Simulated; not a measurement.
SrHfO3 in space group P4mm (No. 99; Sr on 1b, Hf on 1a, O on 2c, O on 1a) at seven volumes, PBEsol in a plane-wave PAW code, shape and atoms relaxed at each. One row is withheld.

```
V (Å³/atom)  P (GPa)
-----------  -------
12.637         18.91
13.054         11.47
13.470          5.20
13.887         -0.01
14.303             ?
14.720         -7.72
15.137        -10.13
```

Question: Fit the shown pressures and predict the withheld one.

Answer: P = (3/2)B₀(x^(7/2) − x^(5/2))[1 + (3/4)(B′ − 4)(x − 1)] with x = (V₀/V)^(2/3). Least squares on the six rows gives V₀ = 13.890 Å³/atom, B₀ = 153 GPa, B′ = 5.74. At V = 14.303, x = 0.9807 and P = -4.12 GPa. The run itself gave -4.29 GPa.

The first step of the workflow began from a Materials Project structure, measured or hypothetical; the Crystallography Open Database copy checked does not list it. COD files the formula under space group No. 62, 63, 221, so this cell is another polymorph or a model. Its standing as an ambient phase is unchecked. The cell was relaxed with PBEsol under the symmetry of its start; its stability against distortions is not shown here. The run is not spin-polarised. Spin–orbit coupling is left out wherever it is not named.

Potentials: the later of the program's two PAW sets.
